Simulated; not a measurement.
The cell whose phonons are given is a generated cell of Mo: the first start was made by placing the elements on the sites of a structure type, and the end was not matched to a known phase here, so it may be hypothetical. Known forms of Mo include space group No. 229.

Phonons of a relaxed structure of Mo by density-functional perturbation theory (low response-accuracy setting, no LO–TO term) at Γ and zone-boundary points with q components 0 or ½ of the primitive reciprocal vectors. These are PBEsol (plane waves to 420 eV, PAW, scalar-relativistic) values and carry that method's errors. Γ-centred k-mesh 20×20×20, Fermi–Dirac smearing 0.05 eV. The values are rounded to 5 cm⁻¹; in metals and narrow-gap cells they move by 10 % and more with mesh and smearing.

```
CELL_PARAMETERS angstrom
     -2.50212     2.50212     1.30400
      2.50212    -2.50212     1.30400
      2.50212     2.50212    -1.30400
ATOMIC_POSITIONS crystal
  Mo 0.75000 0.25000 0.50000
  Mo 0.00000 0.00000 0.00000
```

Space group I4₁/amd (No. 141), AFLOW prototype A_tI4_141_a (A5, as in Sn).

```tsv
q	wavenumbers (cm⁻¹; i marks imaginary)
Γ	0 (×3), 60, 205 (×2)
N (½, 0, 0)	75, 110, 160 (×2), 170, 180
X (½, ½, 0)	55 (×2), 160 (×2), 165 (×2)
M (½, ½, ½)	140i (×2), 90 (×2), 215 (×2)
```

Problem. What do these wavenumbers say about the structure?

Solution. It is dynamically unstable: imaginary modes at M (½, ½, ½) (140i cm⁻¹).

No spin polarisation in the result.
